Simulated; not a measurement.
Simulated powder pattern, Cu Kα, λ = 1.54184 Å (kinematic, ideal powder, no thermal factors, no anomalous dispersion; the 30 strongest lines at most, above 1 %, up to 2θ = 90°):

| 2θ (°) | I/Imax (%) |
|---|---|
| 32.73 | 100 |
| 37.97 | 8.8 |
| 42.66 | 59 |
| 50.98 | 33 |
| 54.78 | 2.0 |
| 61.91 | 27 |
| 65.30 | 17 |
| 68.59 | 5.0 |
| 71.82 | 23 |
| 78.10 | 6.1 |
| 81.18 | 1.5 |

The pattern belongs to a structure relaxed with plane-wave PAW PBEsol.

Task: Which of these materials gives this?
A) Zr3N4, I-43d (N on 16c, Zr on 12a)
B) N, P4_2/mnm (N on 4f)
C) AlN, rock salt
D) AlN, CsCl type

Result: A, Zr3N4, I-43d (N on 16c, Zr on 12a)

Task: Give the lattice parameters.

Result: a = 6.703 Å.

Symmetry was held in the PBEsol relaxation. The run is not spin-polarised.

Potentials: the later of the program's two PAW sets.
